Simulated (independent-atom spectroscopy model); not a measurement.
Calculated: angle-resolved photoelectron peak ratio of a uniform film on a substrate, with effective attenuation lengths from TPP-2M inelastic mean free paths (nominal band gaps) corrected for elastic scattering by the single-scattering albedo, Dirac-Hartree-Slater cross sections, magic-angle geometry in the dipole approximation. Angles are from the surface normal. Film V (6.06 g/cm³) on Si (2.33 g/cm³), photon energy 1486.7 eV, peaks V 2p3/2 (film) and Si 2s (substrate).

Attenuation lengths: 1.49 nm for the film peak in the film, 1.96 nm for the substrate peak in the film and 2.75 nm in the substrate.

Question: The model is R = R∞·[1 − exp(−d/(L_f cos θ))]/exp(−d/(L_s cos θ)), with L_f and L_s the lengths of the film and substrate peaks in the film, and R∞ = 5.031 the ratio of the two bulk signals. How thick is the film?

| emission angle (°) | film/substrate ratio |
| --- | --- |
| 0 | 1.26 |
| 10 | 1.28 |
| 20 | 1.35 |
| 30 | 1.47 |
| 40 | 1.68 |
| 45 | 1.84 |
| 50 | 2.04 |
| 55 | 2.31 |

Answer: d = 0.35 nm. At normal emission 1 − exp(−d/L_f) = 0.210 and exp(−d/L_s) = 0.836, which gives R ≈ 1.26.
